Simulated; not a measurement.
hypothetical Ag (diamond)

```
CELL_PARAMETERS angstrom
      0.00000     6.03827     6.03827
      3.01914     3.01914     6.03827
      3.01914     3.01914     0.00000
ATOMIC_POSITIONS crystal
  Ag 0.00000 0.75000 0.75000
  Ag 0.50000 0.75000 0.75000
  Ag 0.00000 0.50000 0.50000
  Ag 0.50000 0.50000 0.50000
```

A phonon eigenvector at X = (0.5, 0.5, 0.0) is frozen into this cell: atom i moves by Q times the vector below, so Q is the largest atomic displacement, in Å. The cell is held. It is one choice among 2 degenerate patterns. (q is in reciprocal vectors of the primitive cell; the cell shown is doubled to hold the pattern.)

```json
[
 {"atom": "Ag1", "x": "-0.983", "y": "-0.186", "z": "0.000"},
 {"atom": "Ag2", "x": "0.983", "y": "0.186", "z": "0.000"},
 {"atom": "Ag3", "x": "-0.186", "y": "-0.983", "z": "0.000"},
 {"atom": "Ag4", "x": "0.186", "y": "0.983", "z": "0.000"}
]
```

All values below come from PBEsol (plane waves to 420 eV, PAW, scalar-relativistic). k mesh 13×13×13 (Γ-centred), Fermi-Dirac smearing 0.05 eV. The energy includes the smearing's −TS. With partly filled bands, energies and forces of such displacements shift with the k mesh and the smearing. Ag was placed on the diamond prototype; in this space group it isn't among the measured cells at hand, so it is a hypothetical phase, unless it forms under other conditions; the measured ambient cells at hand have space group No. 225. Ag was relaxed with its symmetry unable to fall. ΔE is measured from the undisplaced structure. The last digit holds for this mesh only.

```csv
Q (Å),ΔE (meV/cell)
-0.660,withheld
-0.550,-470.0
-0.440,-348.0
-0.330,-220.1
-0.220,-106.6
-0.110,-28.1
0.000,0.0
0.110,-28.1
0.220,-106.6
0.330,-220.1
0.440,-348.0
0.550,-470.0
0.660,withheld
```

### Question
Fit an even polynomial form (powers 2, 4, 6) to the given rows and predict ΔE at Q = -0.660.

### Answer
Least squares on the 11 given rows: ΔE = (-2356)·Q² + (3301)·Q⁴ + (-2144)·Q⁶, in meV/cell with Q in Å; root-mean-square residual 0.06 meV/cell. At -0.660 the fit gives -577.1 meV/cell; the calculation gives -570.4 meV/cell, so the extrapolation is off by -6.7 (-1.2 %). The quadratic term alone would give -1026.3 meV/cell: it is negative, as the undisplaced cell is unstable along this move.

(A displaced cell: forces are minus the slopes of the energy, force constants its curvatures, and phonons follow from these.)
